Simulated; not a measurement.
SrTe (rock salt, Fm-3m) at seven volumes, the unnamed program at the LDA level (PAW), scaled uniformly. One row is withheld.

```tsv
V (Å³/atom)	P (GPa)
31.611	4.54
32.654	2.78
33.696	1.28
34.738	0.01
35.780	-1.09
36.822	?
37.864	-2.81
```

Question: Fit the shown pressures and predict the withheld one.

Answer: P = (3/2)B₀(x^(7/2) − x^(5/2))[1 + (3/4)(B′ − 4)(x − 1)] with x = (V₀/V)^(2/3). Least squares on the six rows gives V₀ = 34.742 Å³/atom, B₀ = 39.3 GPa, B′ = 4.28. At V = 36.822, x = 0.9620 and P = -2.02 GPa. The run itself gave -2.02 GPa.

The LDA relaxation kept the symmetry of its start. Scalar-relativistic: spin–orbit coupling is off unless named, which matters more the heavier the elements.

Potentials: the later of the program's two PAW sets.
